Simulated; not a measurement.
## Is this Na5CuTe4 stable against decomposition?

Computed with an electronic-structure code, DFT PBE, scalar-relativistic, plane waves, PAW. Settings: cutoff 420 eV, Γ-centred meshes spaced at most about 0.3 Å⁻¹, and about 0.25 Å⁻¹ or finer for metals (2π included), Gaussian smearing. No spin polarisation.

Energies over the elements count from the elements' standard structures at the same level, with no fitted energy shifts.

These are static total energies at zero pressure. No dispersion correction is applied, so the spacing and binding between layers, chains or molecules are poorly described (CuTe Pmmn). These runs have no spin–orbit coupling, which can matter for Te. The reference form of Te is held partly by dispersion forces, which this level lacks.

The competitors are the elements and 12 reference phases of this chemical system (from databases or known types, among them Cu2Te, Cu3Te, Cu3Te2, Cu7Te4, CuTe, CuTe2, Na2Te, Na3Cu), relaxed at the same level; other known phases may be missing.

The candidate was reached from: random cell.

```xyz
10
Lattice="0.0000 5.4392 5.4392 5.4392 0.0000 5.4392 5.4392 5.4392 0.0000" Properties=species:S:1:pos:R:3 pbc="T T T"
Na    9.2856    7.0319    7.0319
Na    7.0319    9.2856    7.0319
Na    7.0319    7.0319    9.2856
Na    9.2856    9.2856    9.2856
Na    0.0000    0.0000    0.0000
Cu    2.7196    2.7196    2.7196
Te    4.1717    6.7067    6.7067
Te    6.7067    4.1717    6.7067
Te    6.7067    6.7067    4.1717
Te    4.1717    4.1717    4.1717
```

The lowest competing mixture at this composition:

| phase | space group | source | share of atoms | ΔE_f (eV/atom) |
| --- | --- | --- | --- | --- |
| CuTe | Pmmn (No. 59) | COD | 0.2000 | -0.064 |
| Na2Te | Fm-3m (No. 225) | COD | 0.7200 | -0.940 |
| NaTe3 | P-3c1 (No. 165) | Materials Project | 0.0800 | -0.389 |

Question: What are the hull's energy here, the candidate's formation energy and its margin?

Answer: The hull lies at -0.721 eV/atom, the weighted sum of the last column. The candidate has 0.086 eV/atom, which is 0.81 eV/atom above it. The candidate matches no cell in the subsets of the Crystallography Open Database and the Materials Project at hand. A phase this far over the hull is unlikely to be made.
